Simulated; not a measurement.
An input for a plane-wave PAW code:

```yaml
crystal:
  lattice:
    - [-1.9752912072, 1.9752912072, 5.1362508246]
    - [1.9752912072, -1.9752912072, 5.1362508246]
    - [1.9752912072, 1.9752912072, -5.1362508246]
  atoms:
    - { symbol: Th, position: [0.0, 0.0, 0.0] }
    - { symbol: Mn, position: [0.75, 0.25, 0.5], spin: 1.88 }
    - { symbol: Mn, position: [0.25, 0.75, 0.5], spin: 1.88 }
    - { symbol: Si, position: [0.3752347152, 0.3752347152, 0.0] }
    - { symbol: Si, position: [0.6247652848, 0.6247652848, 0.0] }
basis:
  ecutwfc: 420
  ecutrho_ratio: 4
kpoints:
  mp_grid: { grid: [8, 8, 8] }
hamiltonian:
  xc: pbesol
scf:
  occupations: { method: gaussian, width: 0.05 }
  lower_state_search: "off"
output:
  forces: true
  stress: true
  eigenvalues: true
  populations: true
magnetization:
  spin_polarized: true
relax:
  f_tol: 0.01
  max_steps: 40
  cell: { stress_tol: 0.1, fix: [volume] }
checkpoint:
  read: start.run
```

Launched as:
```sh
dft run input.yaml --threads 8 --pin off --max-ram 12288MiB --backend cpu --events-out ev --progress --plain --runs-dir out
```

The folder start.run holds the converged state of an earlier run on the same cell; the run starts from that state's density and uses only the symmetry operations that the state has.

The start was a prototype's sites filled with these elements; the Crystallography Open Database holds the compound in this structure.

Output, machine lines left out:

```
Pseudopotentials: kind: paw
Pseudopotential: Th, paw, valence charge 12, recommended cutoff 420 eV (normal), Th.paw
Pseudopotential: Mn, paw, valence charge 15, recommended cutoff 420 eV (normal), Mn.paw
Pseudopotential: Si, paw, valence charge 4, recommended cutoff 420 eV (normal), Si.paw
Crystal: 5 atoms, lattice volume = 80.162 Å³
Basis set: ecut = 420 eV, 1589 PW (Γ), FFT grids on a1+a3, a2+a3, a3, exchange–correlation on 54×54×80 points (8 copies of the dense FFT grid, shifted against one another)
Bands: 33, of which v1, the nominal top of the filled ones, is band 25 counted from 1 (24 counted from 0)
Symmetry: 16 space group operations
Space group: I4/mmm (ITA 139), of the structure as read, at distance tolerance 4.3e-5 Å
Magnetic group: BNS 139.531 (UNI 1191), of the structure as read, at distance tolerance 4.3e-5 Å
k-points: 59 of 512
Initial density: read from a saved state, or passed on in memory by an earlier SCF of this step, an earlier step, the calling program or the single point that the run made first
Starting moments: Σ|m| = 3.76 μB on 2 of 5 sites; this step starts from the density that it was given
Initial wavefunctions: pseudopotential atomic-orbital guess
Functional: x = pbesol(κ = 0.804, μ = 0.12346), c = pbesol(β = 0.046)
iter 1 solved again at ethr=2.72e-6 eV; its pass at ethr=3.10e-3 eV (dr2=1.36e-3 eV) is discarded
```

SCF trace (energy estimate counted from the last row; the run made several SCF loops, for ionic steps, more bands or searches for a lower state, numbered loop.iteration):
```
iteration   ΔE (eV)  density residual (eV)  M (μB)
      1.1   4.9e-04                3.50e-4   3.478
      1.2   3.8e-04                7.33e-5   3.472
      1.3  -2.0e-05                2.09e-3   3.450
      1.4   2.0e-04                2.68e-5   3.459
      1.5   7.1e-05                6.64e-6   3.433
      1.6   6.7e-05                6.60e-7   3.433
      1.7   6.7e-05                3.48e-7   3.433
      1.8   6.7e-05                2.24e-9   3.433
      2.1   2.3e-05                6.75e-5   3.428
      2.2   2.2e-05                1.04e-5   3.428
      2.3   2.7e-05                1.21e-5   3.428
      2.4   2.7e-05                1.93e-6   3.427
      2.5   2.7e-05                2.47e-8   3.426
        …         …                      …       …
      4.4     0.000                5.48e-9   3.415
      4.5     0.000               6.57e-10   3.415
      4.6     0.000               2.38e-10   3.415
      4.7     0.000               6.42e-11   3.415
```

```
SCF converged after 7 iterations
Magnetization: 3.4148 μB (26.7074 up, 23.2926 down)
Absolute magnetization: 3.8749 μB (∫|ρ↑−ρ↓|, with the PAW one-centre terms)
Per-site moments (μB) at R_I (Å): [(-0.01467, 1.26831), (1.66344, 0.97180), (1.66344, 0.97180), (-0.05074, 0.97180), (-0.05074, 0.97180)]
Free energy (F): -22039.792902 eV
E sigma→0 (E₀):  -22039.790615 eV
Entropy (-TS):   -0.004574 eV (-0.915 meV/atom)
Fermi energy:    15.156554 eV
--- Forces (eV/Å), atoms counted from 1 ---
  atom   1  Th     0.00000000     0.00000000     0.00000000
  atom   2  Mn     0.00000000     0.00000000     0.00000000
  atom   3  Mn     0.00000000     0.00000000     0.00000000
  atom   4  Si     0.00000000     0.00000000    -0.00075991
  atom   5  Si     0.00000000     0.00000000     0.00075991
--- Stress (GPa, compression-positive) ---
       -0.355386       0.000000       0.000000
        0.000000      -0.355386       0.000000
        0.000000       0.000000      -0.361432
  P = ⅓ Tr σ = -0.3574 GPa (-3.574 kbar)
--- Relaxed structure (3 steps of the walk, 3 accepted, 1 SCFs on fresh bases) ---
  F+E_penalty+E_count = -22039.79290215 eV   max|allowed force component| = 7.599e-4 eV/Å   (the final SCF, on the basis selected at the relaxed cell)
  cell:  # Å, volume = 80.1620 Å³
    - [-1.97548, 1.97548, 5.13526]
    - [1.97548, -1.97548, 5.13526]
    - [1.97548, 1.97548, -5.13526]
  atoms:
    - { symbol: Th, position: [0.00000, 0.00000, 0.00000] }
    - { symbol: Mn, position: [0.75000, 0.25, 0.50000] }
    - { symbol: Mn, position: [0.25, 0.75000, 0.50000] }
    - { symbol: Si, position: [0.37498, 0.37498, 0.00000] }
    - { symbol: Si, position: [0.62502, 0.62502, 0.00000] }
--- Löwdin populations: 5 sites ---
  site symbol       q [e]    m [muB]
     0     Th     12.0970    -0.0452
     1     Mn     14.5271     1.8393
     2     Mn     14.5271     1.8393
     3     Si      4.2009    -0.1143
     4     Si      4.2009    -0.1143
```

In short (PBEsol): energy lowered by 0.0 meV/atom, pressure -0.4 GPa, gap on the mesh zero (metallic), site spin moments Mn 1.66; Si -0.05 μB.

Run time: 16 s on 8 threads of Intel(R) Xeon(R) Platinum 8375C CPU @ 2.90GHz (Ice Lake), on a shared host, peak memory 0.79 GiB.

Spin–orbit coupling, which matters for such heavy elements, is left out. Site moments are of spin, integrated over atomic spheres. No antiparallel order was tried.
